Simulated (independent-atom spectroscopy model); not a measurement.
X-ray reflectivity of ZrO₂ / In₂O₃ / SiO₂ / InP

Calculated: specular X-ray reflectivity by Parratt recursion with Névot-Croce roughness and Henke factors; no beam divergence or background; θ is the grazing angle of incidence, not 2θ. Photon energy 17479.3 eV; layers from the top.

```
layer  density (g/cm³)  thickness (nm)  roughness of its top (nm)
 ZrO₂             5.62            20.9                       0.44
In₂O₃             6.31            19.7                       0.44
 SiO₂             2.16            5.58                        0.5
  InP             4.81       substrate                       0.72
```

(θ (°), log₁₀ R): (0.060, 0.00), (0.070, -0.01), (0.080, -0.01), (0.090, -0.01), (0.100, -0.01), (0.110, -0.01), (0.120, -0.01), (0.130, -0.02), (0.140, -0.03), (0.150, -0.09), (0.160, -1.27), (0.170, -0.39), (0.180, -1.32), (0.190, -1.02), (0.200, -0.93), (0.210, -2.03), (0.220, -1.48), (0.230, -1.17), (0.240, -1.55), (0.250, -3.44), (0.260, -1.79), (0.270, -1.65), (0.280, -2.12), (0.290, -3.98), (0.300, -2.19), (0.310, -2.01), (0.320, -2.28), (0.330, -2.89), (0.340, -2.77), (0.350, -2.51), (0.360, -2.59), (0.370, -2.93), (0.380, -3.39), (0.390, -3.09), (0.400, -2.75), (0.410, -2.68), (0.420, -2.91), (0.430, -3.55), (0.440, -3.39), (0.450, -2.95), (0.460, -2.97), (0.470, -3.52), (0.480, -4.28), (0.490, -3.14), (0.500, -2.91), (0.510, -3.09), (0.520, -3.89), (0.530, -4.04), (0.540, -3.29), (0.550, -3.22), (0.560, -3.64), (0.570, -6.12), (0.580, -3.66), (0.590, -3.32), (0.600, -3.40), (0.610, -3.94), (0.620, -4.83), (0.630, -3.88), (0.640, -3.68), (0.650, -3.90)

The reflectivity stays below one half from 0.16° on. Away from its ends the grid shows 12 minima deeper than 0.02 in log₁₀ R, and log₁₀ R is -3.9 at 0.65°.
